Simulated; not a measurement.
**How far is this Ge5Pd from the hull?**

These are results of an electronic-structure code, DFT PBE, scalar-relativistic, plane waves, PAW, not measurements. Settings: cutoff 420 eV, Γ-centred meshes spaced at most about 0.3 Å⁻¹, and about 0.25 Å⁻¹ or finer for metals (2π included), Gaussian smearing. No spin polarisation.

Energies over the elements count from the elements' standard structures at the same level, with no fitted energy shifts.

All energies are static (0 K, no zero-point motion).

The competitors are the elements and 5 reference phases of this chemical system (from databases or known types: Ge8Pd21, GePd, GePd2, GePd3, GePd5), relaxed at the same level; other known phases may be missing.

The candidate was reached from: random cell.

```cif
data_structure
_symmetry_space_group_name_H-M 'P6/mmm'
_symmetry_Int_Tables_number 191
_cell_length_a 4.8622
_cell_length_b 4.8622
_cell_length_c 5.3224
_cell_angle_alpha 90.000
_cell_angle_beta 90.000
_cell_angle_gamma 120.000
_cell_volume 108.97
loop_
_atom_site_label
_atom_site_type_symbol
_atom_site_symmetry_multiplicity
_atom_site_Wyckoff_symbol
_atom_site_fract_x
_atom_site_fract_y
_atom_site_fract_z
_atom_site_occupancy
Ge1 Ge 2 d 0.33333 0.66667 0.50000 1
Ge2 Ge 2 c 0.33333 0.66667 0.00000 1
Ge3 Ge 1 b 0.00000 0.00000 0.50000 1
Pd1 Pd 1 a 0.00000 0.00000 0.00000 1
```

The lowest competing mixture at this composition:

```tsv
phase	space group	source	share of atoms	ΔE_f (eV/atom)
Ge	-	element	0.6667	-0.0032
GePd	Pnma (No. 62)	Materials Project	0.3333	-0.456
```

The lowest database cell of Ge (-0.0032) lies slightly below the reference, hence the non-zero entry.

Question: What are the hull's energy here, the candidate's formation energy and its margin?

Answer: The hull lies at -0.154 eV/atom, the weighted sum of the last column. The candidate has 0.077 eV/atom, which is 0.23 eV/atom above it. The candidate matches no cell in the subsets of the Crystallography Open Database and the Materials Project at hand. A phase this far over the hull is unlikely to be made.
